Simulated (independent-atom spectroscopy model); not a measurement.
# Microprobe k-ratios of K₅Sb₄

Material: K₅Sb₄, density 3.147 g/cm³ (from a DFT-relaxed cell). Simulated microprobe data: single-scattering Monte Carlo (8000 tracks, Dirac elastic cross sections, Joy-Luo stopping), k-ratios against notional pure-element standards, absorption on the way out, no fluorescence or Coster-Kronig feeding. H to Be give no line.

Beam 10 keV at normal incidence, take-off angle 40°.

```
 line  mass share (%)  k-ratio  k / mass fraction  escaping fraction  mean depth (nm)
 K Kα            28.6    0.334               1.17               0.95              240
Sb Lα            71.4    0.659               0.92               0.96              230
```

Run: 0.41 s of CPU time on 1 thread of Intel(R) Xeon(R) Processor @ 2.60GHz (shared host), peak memory 0.87 GiB. The time includes the standards where they had not yet been cached.
